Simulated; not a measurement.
**Ca₄Zn₃ and its competing phases**

The calculation used DFT PBE, scalar-relativistic, plane waves, PAW. All cells share a 420 eV cutoff and Γ-centred k meshes spaced at most about 0.3 Å⁻¹ (about 0.25 or finer for metals, 2π included). No spin polarisation.

Formation energies are uncorrected and refer to the elements' standard structures at the same level.

These are static total energies at zero pressure.

The competitors are the elements and 9 reference phases of this chemical system (from databases or known types, among them Ca2Zn, Ca3Zn, Ca4Zn51, Ca5Zn3, CaZn, CaZn11, CaZn2, CaZn3), relaxed at the same level; other known phases may be missing.

The candidate was reached from: random cell.

```yaml
crystal:
  lattice:
    - [6.70652, 0.00000, 0.00000]
    - [-3.35326, 5.80802, 0.00000]
    - [0.00000, 0.00000, 5.45573]
  atoms:
    - { symbol: Ca, position: [0.00000, 0.00000, 0.50000] }
    - { symbol: Ca, position: [0.50000, 0.00000, 0.00000] }
    - { symbol: Ca, position: [0.00000, 0.50000, 0.00000] }
    - { symbol: Ca, position: [0.50000, 0.50000, 0.00000] }
    - { symbol: Zn, position: [0.33333, 0.66667, 0.50000] }
    - { symbol: Zn, position: [0.66667, 0.33333, 0.50000] }
    - { symbol: Zn, position: [0.00000, 0.00000, 0.00000] }
```

The lowest competing mixture at this composition:

```
 phase       space group             source  share of atoms  ΔE_f (eV/atom)
  CaZn     Cmcm (No. 63)  Materials Project          0.4286          -0.248
Ca5Zn3  I4/mcm (No. 140)  Materials Project          0.5714          -0.197
```

Q: What are the hull's energy here, the candidate's formation energy and its margin?

A: The hull lies at -0.219 eV/atom, the weighted sum of the last column. The candidate has 0.040 eV/atom, which is 0.26 eV/atom above it. The candidate matches no cell in the subsets of the Crystallography Open Database and the Materials Project at hand. The margin is far too high for a likely synthesis.
